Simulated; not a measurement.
LaScO₃:
```
LaScO3
1.0
    5.79595     0.00000     0.00000
    0.00000     8.09642     0.00000
    0.00000     0.00000     5.67826
La O Sc
4 12 4
Direct
  0.95608   0.25000   0.01092
  0.04392   0.75000   0.98908
  0.54392   0.75000   0.51092
  0.45608   0.25000   0.48908
  0.29587   0.94787   0.70424
  0.70413   0.44787   0.29576
  0.20413   0.05213   0.20424
  0.79587   0.55213   0.79576
  0.70413   0.05213   0.29576
  0.29587   0.55213   0.70424
  0.79587   0.94787   0.79576
  0.20413   0.44787   0.20424
  0.53216   0.25000   0.90203
  0.46784   0.75000   0.09797
  0.96784   0.75000   0.40203
  0.03216   0.25000   0.59797
  0.50000   0.00000   0.00000
  0.50000   0.50000   0.00000
  0.00000   0.00000   0.50000
  0.00000   0.50000   0.50000
```

Relaxed with r²SCAN. 

Question: HSE06 on this cell (PAW) gives a gap of 5.85 eV. What does r²SCAN give?

Answer: 4.50 eV.

Cost on shared cores: the r²SCAN run (SCF on a 5×4×5 mesh, then bands and DOS) about 12 core-minutes (a rough figure), the HSE06 run (SCF on 3×2×3, then a few points) around 21 core-minutes (rough); the tasks are unlike.

Space group Pnma. The cell was relaxed with r²SCAN under the symmetry of its start. The run is not spin-polarised. Spin–orbit coupling is left out wherever it is not named.

Potentials: the later of the program's two PAW sets.

The program is a plane-wave DFT code.
